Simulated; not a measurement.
Consider the following.

BeSe:
```xyz
2
Lattice="0.0000 2.5643 2.5643 2.5643 0.0000 2.5643 2.5643 2.5643 0.0000" Properties=species:S:1:pos:R:3 pbc="T T T"
Be     0.0000     0.0000     0.0000
Se     3.8464     3.8464     3.8464
```

This is the PBEsol-relaxed structure.

### Question
All from plane-wave PAW PBEsol, unless another level is named. Give the Born charges (a third of the trace).

### Answer
Be +1.53, Se -1.53 e.

### Question
And the largest static χ(2) component?

### Answer
4.8 pm/V.

### Question
Next, the electronic dielectric constant ε∞ (DFPT)?

### Answer
6.11.

Space group F-43m (zinc blende). Symmetry was held in the PBEsol relaxation. Scalar-relativistic: spin–orbit coupling is off unless named, which matters more the heavier the elements.

Potentials: the earlier of the program's two PAW sets. The files were generated under PBE; for other functionals the program regenerates the frozen cores, and for LDA and PBEsol the local potential too.
